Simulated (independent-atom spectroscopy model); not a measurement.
X-ray reflectivity of CuO / Rh / PbS / HfO₂ / SiC

Simulated: specular X-ray reflectivity by Parratt recursion with Névot-Croce roughness and Henke factors; no beam divergence or background; θ is the grazing angle of incidence, not 2θ. Photon energy 10000 eV; layers from the top.

| layer | density (g/cm³) | thickness (nm) | roughness of its top (nm) |
| --- | --- | --- | --- |
| CuO | 5.41 | 1.6 | 0.21 |
| Rh | 11.58 | 4.01 | 0.29 |
| PbS | 7.07 | 29.4 | 0.41 |
| HfO₂ | 8.85 | 2.57 | 0.69 |
| SiC | 3.21 | substrate | 0.4 |

(θ (°), log₁₀ R): (0.070, -0.01), (0.090, -0.02), (0.110, -0.02), (0.130, -0.03), (0.150, -0.03), (0.170, -0.04), (0.190, -0.04), (0.210, -0.05), (0.230, -0.06), (0.250, -0.08), (0.270, -0.12), (0.290, -0.25), (0.310, -0.28), (0.330, -0.46), (0.350, -0.50), (0.370, -0.51), (0.390, -0.72), (0.410, -0.85), (0.430, -0.78), (0.450, -0.88), (0.470, -1.15), (0.490, -1.27), (0.510, -1.17), (0.530, -1.24), (0.550, -1.55), (0.570, -1.84), (0.590, -1.71), (0.610, -1.67), (0.630, -1.91), (0.650, -2.44), (0.670, -2.57), (0.690, -2.30), (0.710, -2.36), (0.730, -2.80), (0.750, -4.28), (0.770, -3.47), (0.790, -3.14), (0.810, -3.32), (0.830, -3.59), (0.850, -3.49), (0.870, -3.56), (0.890, -4.29), (0.910, -4.20), (0.930, -3.42), (0.950, -3.25), (0.970, -3.46), (0.990, -4.24), (1.010, -4.07), (1.030, -3.49), (1.050, -3.39), (1.070, -3.64), (1.090, -4.36), (1.110, -4.43), (1.130, -3.87), (1.150, -3.76), (1.170, -3.96), (1.190, -4.51), (1.210, -5.97), (1.230, -4.62), (1.250, -4.17)

The reflectivity stays below one half from 0.33° on. Away from its ends the grid shows 10 minima deeper than 0.02 in log₁₀ R, and log₁₀ R is -4.2 at 1.25°.
